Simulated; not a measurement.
In DFT-PBEsol with PAW potentials, BAs in the rock salt structure (Fm-3m) relaxes to a = 4.571 Å. B has 6 nearest neighbours from 2.29 Å (octahedral); As has 6 nearest neighbours from 2.29 Å (octahedral). Its formation energy from the elements is 0.80 eV/atom, with no fitted shifts.

Electronic character: metallic (no gap). Gap from PBEsol with spin–orbit coupling: none (metallic).

The bulk modulus is 142 GPa. The relaxed-ion elastic constants in GPa are C11 = 229, C12 = 97.1, C44 = 60.3. The elastic constants imply a Debye temperature near 472 K.

The start of the workflow was typed in or built on a structure type; neither database checked (COD, Materials Project) lists it. It is not the phase usual at ambient conditions (space group No. 216). The cell was relaxed with PBEsol under the symmetry of its start. At this level the phase is dynamically unstable (imaginary phonons). Its formation energy is positive at this level, so the cell may be metastable or incomplete. As this level gives no gap, shear constants depend on the k-mesh and smearing (Fermi–Dirac, 0.1 eV here). The references are the lowest solids computed at this level, not always the standard phases. Scalar-relativistic: spin–orbit coupling is off unless named, which matters more the heavier the elements.

Potentials: the earlier of the program's two PAW sets. The files were generated under PBE; for other functionals the program regenerates the frozen cores, and for LDA and PBEsol the local potential too.
